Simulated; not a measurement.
V2O5 in space group P2_1/m (No. 11; Pearson symbol mP14) under volume change, r²SCAN+D4 (plane waves, PAW), shape and atoms relaxed at each volume.

```csv
V (Å³/atom),E − E(relaxed) (meV/atom),P (GPa),gap on the k-mesh (eV)
10.275,16.0,5.96,1.79
10.613,6.3,3.35,1.81
10.952,1.4,1.37,1.82
11.291,0.0,0.00,1.83
11.629,1.0,-0.90,1.84
11.968,3.4,-1.36,1.86
12.307,6.5,-1.53,1.87
```

What does a third-order Birch–Murnaghan fit give for V₀, B₀ and B′?

V₀ = 11.30 Å³/atom, B₀ = 35.8 GPa, B′ = 13.5.

How does the gap respond to pressure near equilibrium?

dE_g/d ln V ≈ 0.4 eV, so dE_g/dP = −(dE_g/d ln V)/B₀ ≈ -12 meV/GPa (for the gap sampled on this mesh).

The workflow started from a Materials Project entry (that database holds measured and hypothetical structures alike); the Crystallography Open Database copy checked does not list it. COD files the formula under space group No. 31, 59, so this cell is another polymorph or a model. Its standing as an ambient phase is unchecked. The r²SCAN+D4 relaxation kept the symmetry of its start; its stability against distortions is not shown here. No spin polarisation was allowed. No Hubbard U is applied.

Potentials: the later of the program's two PAW sets.
